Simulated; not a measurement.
SrO:
```
SrO
1.0
    0.00000     2.56135     2.56135
    2.56135     0.00000     2.56135
    2.56135     2.56135     0.00000
Sr O
1 1
Direct
  0.50000   0.50000   0.50000
  0.00000   0.00000   0.00000
```

Relaxed with PBEsol. Special points in fractions of this cell's reciprocal vectors: Γ (0.000, 0.000, 0.000); X (0.500, 0.000, 0.500); U (0.625, 0.250, 0.625); K (0.375, 0.375, 0.750); L (0.500, 0.500, 0.500); W (0.500, 0.250, 0.750).

List the band energies nearest the valence-band maximum at these points for DFT-PBEsol with spin–orbit coupling with PAW potentials.

In eV from the valence-band maximum; about four levels below and three above (degenerate sets whole), none deeper than 8.9 eV; points with the same levels are listed once.

| k | below | above |
|---|---|---|
| Γ | 0.00 0.00 0.00 0.00 | 3.91 3.91 6.20 6.20 6.20 6.20 |
| X | -0.12 -0.12 -0.05 -0.05 | 3.18 3.18 7.87 7.87 |
| U | -0.59 -0.59 -0.46 -0.46 | 4.72 4.72 7.88 7.88 |
| L | -1.18 -1.18 -1.16 -1.16 | 6.55 6.55 8.32 8.32 |
| W | -0.48 -0.48 -0.39 -0.39 | 5.97 5.97 5.97 5.97 |

Space group Fm-3m (rock salt). The PBEsol relaxation kept the symmetry of its start.

Potentials: the earlier of the program's two PAW sets. The files were generated under PBE; for other functionals the program regenerates the frozen cores, and for LDA and PBEsol the local potential too.
